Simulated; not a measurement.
**CsTlO2 in 5 trial structures**

CsTlO2 was placed in 5 structures, taken from a database of computed structures, borrowed from other compounds or built from prototypes, and relaxed with PBEsol and then r2SCAN+rVV10 in a plane-wave code, symmetry kept. Energies are static, from a final single point; gaps are the least over its mesh and special points. Computed values for non-magnetic cells; some structures come from databases, others from prototypes and may be hypothetical.

```
                           start   ends in  volume (Å³/atom)  energy, r2SCAN+rVV10 (meV/atom)  gap, r2SCAN+rVV10 (eV)    shaken (PBEsol)
           LiScO2 type (No. 141)  I4_1/amd             20.68                               82                    2.26       falls 60 meV
          NaAlTe2 type (No. 140)    I4/mcm             20.92                              135                    1.33       falls 86 meV
           GaCuS2 type (No. 122)     I-42d             21.26                               12                    1.00        falls 5 meV
database cell P6_3/mmc (8 atoms)  P6_3/mmc             17.95                                0                    1.46  returns (8 atoms)
           MgZrN2 type (No. 141)  I4_1/amd             20.68                               82                    2.26       falls 49 meV
```
Energies count from the lowest cell; the last column tells what a randomly displaced small cell does when relaxed without symmetry, which tests only the distortions that fit it.

Of the symmetric cells the lowest is the one started from database cell P6_3/mmc (8 atoms), which ends in P6_3/mmc (No. 194), 12 meV an atom below the next (GaCuS2 type (No. 122)). Other structures, not tried here, could lie lower.

The start from LiScO2 type (No. 141) relaxes into the same structure as MgZrN2 type (No. 141). The falls are PBEsol's, in meV an atom on the shaken cell's own mesh; a cell that falls isn't a minimum, and its place in the table may change once it distorts.

The cells in order of energy (the first three):
- database cell P6_3/mmc (8 atoms): P6_3/mmc, 17.95 Å³ an atom. Cs has 6 O at 2.98 Å; Tl has 6 O at 2.34 Å; O has 3 Tl at 2.34 Å and 3 Cs at 2.98 Å.
- GaCuS2 type (No. 122): I-42d, 21.26 Å³ an atom. Cs has 8 O at 2.99–3.53 Å; Tl has 4 O at 2.15 Å; O has 2 Tl at 2.15 Å and 4 Cs at 2.99–3.53 Å.
- MgZrN2 type (No. 141): I4_1/amd, 20.68 Å³ an atom. Around Cs lie 6 O at 2.93–2.99 Å; around Tl lie 2 O at 1.98 Å; around O lie 1 Tl at 1.98 Å and 3 Cs at 2.93–2.99 Å.

The lowest symmetric cell:
```xyz
8
Lattice="3.5346 0.0000 0.0000 -1.7673 3.0611 0.0000 0.0000 0.0000 13.2703" Properties=species:S:1:pos:R:3 pbc="T T T"
Cs    0.0000    2.0407    9.9527
Cs    1.7673    1.0204    3.3176
Tl    0.0000    0.0000    0.0000
Tl    0.0000    0.0000    6.6352
O     0.0000    2.0407    5.4899
O     0.0000    2.0407    1.1452
O     1.7673    1.0204    7.7804
O     1.7673    1.0204   12.1251
```

Spin-orbit coupling is left out; in compounds of Pb, Bi, Tl or Hg it can lower a gap by up to about 1 eV, split its edges or invert the bands.

Wall-clock times with 8 atoms in the input: r2SCAN+rVV10 single point (5 runs), 15 to 26 s each; r2SCAN+rVV10 relaxation (5 runs), 40 to 81 s each; PBEsol relaxation (10 runs), 26 s to 3.4 min each. They ran on 4 threads of Arm Neoverse N1 or Arm Neoverse V1. Launch command: `dft run input.yaml --threads 4 --pin off --max-ram 4608MiB --backend cpu --events-out ev --progress --plain --runs-dir out`. The times give a sense of scale, and aren't a controlled comparison. The hosts were shared with other jobs. The program was a development build.
